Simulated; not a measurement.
**Nuclear-site quantities of ScS as the cell is scaled**

```yaml
crystal:
  lattice:
    - [0.00000, 2.58300, 2.58300]
    - [2.58300, 0.00000, 2.58300]
    - [2.58300, 2.58300, 0.00000]
  atoms:
    - { symbol: Sc, position: [0.50000, 0.50000, 0.50000] }
    - { symbol: S, position: [0.00000, 0.00000, 0.00000] }
```

Atom numbers follow the list: Sc1, S2.

The conventional cell has a = 5.166 Å, b = 5.166 Å, c = 5.166 Å, α = 90.00°, β = 90.00°, γ = 90.00°. Around Sc (atom 1) lie 6 S at 2.58 Å. S (atom 2) is surrounded by 6 Sc at 2.58 Å.

The geometry is COD entry 1539525, unchecked; take it as a test cell.

Spin polarisation is left out, and whether a magnetic state lies lower isn't shown here.

Method: DFT, LDA, all-electron PAW with datasets made for the crystal, scalar-relativistic.

Numerical set-up: a Γ-centred 10×10×10 k mesh, Fermi–Dirac smearing of 0.02 eV, cutoff 240 eV (chosen by the program for this cell), no spin polarisation.

The contact density is the mean electron density over the nuclear volume; its changes follow the s electrons' response to bonding and compression. Changes below are taken from the unscaled cell, where it is 48274 e/Å³ at Sc1, 19617.8 e/Å³ at S2.


| V/V(cell) | P (GPa) | Δρ(0) Sc1 (e/Å³) | Δρ(0) S2 (e/Å³) |
| --- | --- | --- | --- |
| 0.9800 | -2.2 | 0.11 | -0.11 |
| 0.9900 | -3.3 | ? | -0.06 |
| 1.0000 | -4.3 | 0.00 | 0.00 |
| 1.0100 | -5.3 | -0.05 | ? |
| 1.0200 | -6.2 | -0.11 | 0.12 |
| 1.0400 | -7.9 | -0.22 | 0.24 |
| 1.0600 | -9.4 | ? | 0.37 |

Task: Fill in "Δρ(0) Sc1 (e/Å³)" for the row "0.9900".

Result: 0.06.

Task: Fill in "Δρ(0) Sc1 (e/Å³)" for the row "1.0600".

Result: -0.32.

Task: What belongs in the row "1.0100", column "Δρ(0) S2 (e/Å³)"?

Result: 0.06.

The datasets are made afresh for each cell, so very small changes are uncertain.

Cost: 7 timed runs behind this (inputs of 2 atoms) needed 4.4 to 7.8 s of wall time each (median 4.6 s), on one thread of Arm Neoverse V2. Launch command: `dft run input.yaml --threads 1 --pin off --max-ram 3072MiB --backend cpu --events-out ev --progress --plain --runs-dir out`. The hosts were shared, and the program was a development build.
